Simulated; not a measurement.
How far is this Zn3SeS2 from the hull?

The calculation used an electronic-structure code, DFT PBE, scalar-relativistic, plane waves, PAW. Settings: cutoff 420 eV, Γ-centred meshes spaced at most about 0.3 Å⁻¹ (2π included), Gaussian smearing. No spin polarisation.

Energies over the elements count from the elements' standard structures at the same level, with no fitted energy shifts.

These are static total energies at zero pressure. The reference forms of S and Se are held partly by dispersion forces, which this level lacks.

The competitors are the elements and 5 reference phases of this chemical system (from databases or known types: Zn2SeS, ZnS, ZnS2, ZnSe, ZnSe2), relaxed at the same level; other known phases may be missing.

The candidate was reached from: Se and S ordered on zinc blende sites.

Space group P3m1 (No. 156). a = 3.917 Å, b = 3.917 Å, c = 9.600 Å, α = 90.00°, β = 90.00°, γ = 120.00°
```json
{"atom": "Zn", "site": "1a", "symmetry": "3m.", "x": "0.0000", "y": "0.0000", "z": "0.0096"}
{"atom": "Zn", "site": "1c", "symmetry": "3m.", "x": "0.6667", "y": "0.3333", "z": "0.3335"}
{"atom": "Zn", "site": "1b", "symmetry": "3m.", "x": "0.3333", "y": "0.6667", "z": "0.6565"}
{"atom": "Se", "site": "1a", "symmetry": "3m.", "x": "0.0000", "y": "0.0000", "z": "0.7514"}
{"atom": "S", "site": "1c", "symmetry": "3m.", "x": "0.6667", "y": "0.3333", "z": "0.0874"}
{"atom": "S", "site": "1b", "symmetry": "3m.", "x": "0.3333", "y": "0.6667", "z": "0.4116"}
```

The lowest competing mixture at this composition:

```json
{"phase": "ZnS", "space group": "F-43m (No. 216)", "source": "COD", "share of atoms": "0.6667", "ΔE_f (eV/atom)": "-0.822"}
{"phase": "ZnSe", "space group": "F-43m (No. 216)", "source": "Materials Project", "share of atoms": "0.3333", "ΔE_f (eV/atom)": "-0.713"}
```

Question: What are the hull's energy here, the candidate's formation energy and its margin?

Answer: The hull lies at -0.786 eV/atom, the weighted sum of the last column. The candidate has -0.775 eV/atom, which is 11 meV/atom above it. The candidate matches no cell in the subsets of the Crystallography Open Database and the Materials Project at hand. Such a margin is small enough for a metastable phase. Whether it is a true minimum wasn't tested by phonons.
